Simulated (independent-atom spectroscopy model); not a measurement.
X-ray reflectivity of ZnSe / AlN / LiNbO₃ / WSe₂ / SiO₂

Model calculation of the specular X-ray reflectivity by Parratt recursion with Névot-Croce roughness and Henke factors; no beam divergence or background; θ is the grazing angle of incidence, not 2θ. Photon energy 6930.3 eV; layers from the top.

```
 layer  density (g/cm³)  thickness (nm)  roughness of its top (nm)
  ZnSe             4.66            18.7                       0.64
   AlN             2.82            2.76                       0.17
LiNbO₃             3.98              13                       0.32
  WSe₂             8.07            2.98                        0.9
  SiO₂              2.2       substrate                        0.8
```

(θ (°), log₁₀ R): (0.080, -0.01), (0.110, -0.01), (0.140, -0.02), (0.170, -0.02), (0.200, -0.03), (0.230, -0.03), (0.260, -0.04), (0.290, -0.06), (0.320, -0.12), (0.350, -0.71), (0.380, -0.44), (0.410, -1.09), (0.440, -1.52), (0.470, -1.11), (0.500, -1.86), (0.530, -1.84), (0.560, -1.23), (0.590, -1.31), (0.620, -1.93), (0.650, -2.39), (0.680, -1.82), (0.710, -1.91), (0.740, -2.81), (0.770, -2.70), (0.800, -2.01), (0.830, -1.98), (0.860, -2.35), (0.890, -2.93), (0.920, -2.53), (0.950, -2.38), (0.980, -2.65), (1.010, -3.73), (1.040, -3.30), (1.070, -2.79), (1.100, -2.84), (1.130, -3.34), (1.160, -3.62), (1.190, -3.09), (1.220, -2.98), (1.250, -3.23), (1.280, -3.95), (1.310, -4.15), (1.340, -3.70), (1.370, -3.81), (1.400, -4.67), (1.430, -4.45), (1.460, -3.79), (1.490, -3.68), (1.520, -3.90), (1.550, -4.40), (1.580, -4.62), (1.610, -4.48), (1.640, -4.73), (1.670, -5.74), (1.700, -4.91), (1.730, -4.49), (1.760, -4.49), (1.790, -4.76), (1.820, -4.97), (1.850, -4.81)

The reflectivity stays below one half from 0.35° on. Away from its ends the grid shows 13 minima deeper than 0.02 in log₁₀ R, and log₁₀ R is -4.8 at 1.85°.
